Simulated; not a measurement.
Rigid (001) slab of Ti2C, space group R-3m (No. 166):

```
CELL_PARAMETERS angstrom
3.08351 0.00000 0.00000
-1.54176 2.67040 0.00000
0.00000 0.00000 24.10510
ATOMIC_POSITIONS crystal
Ti 0.33333 0.66667 0.35262
C 0.00000 0.00000 0.39987
Ti 0.66667 0.33333 0.44712
Ti 0.00000 0.00000 0.55151
C 0.66667 0.33333 0.60030
Ti 0.33333 0.66667 0.64551
```

Method: DFT PBE, scalar-relativistic, plane waves, PAW. Settings: cutoff 420 eV, Γ-centred mesh 12×12×1 on the computed 7-atom cell, Gaussian smearing of 0.10 eV; no spin polarisation. The cell repeats along c with a dipole correction in the vacuum.

An adatom of C is held over the places (i/4, j/4) of the 1×1 surface cell, counted from the highest atom (Ti), and only its height relaxes; one adatom per 8.2 Å². This grid misses the threefold hollows of the hexagonal cell, which often bind best.

(1) What is the energy landscape, counted from the lowest point of this grid?

Results:

(1) Energies in eV:

```
i j=0   j=1   j=2   j=3
0  1.76  1.27  0.00  1.27
1  1.27  1.27  0.47  0.47
2  0.00  0.40  0.00  0.47
3  1.27  0.40  0.40  1.27
```

Heights over the highest slab atom in Å:

```
i j=0   j=1   j=2   j=3
0  2.01  1.79  1.21  1.79
1  1.79  1.79  1.29  1.29
2  1.21  1.32  1.21  1.29
3  1.79  1.32  1.32  1.79
```

Wall times, where recorded: PBE cell relaxation (3 atoms), 68 s; PBE relaxation (6 runs, 6 to 7 atoms), 26 s to 6.5 min each. They ran on one thread of AMD EPYC 7R43 (Zen 3) or Intel Xeon 6975P-C (Granite Rapids). Each time covers all that its run computed. The hosts were shared, and the program was a development build.
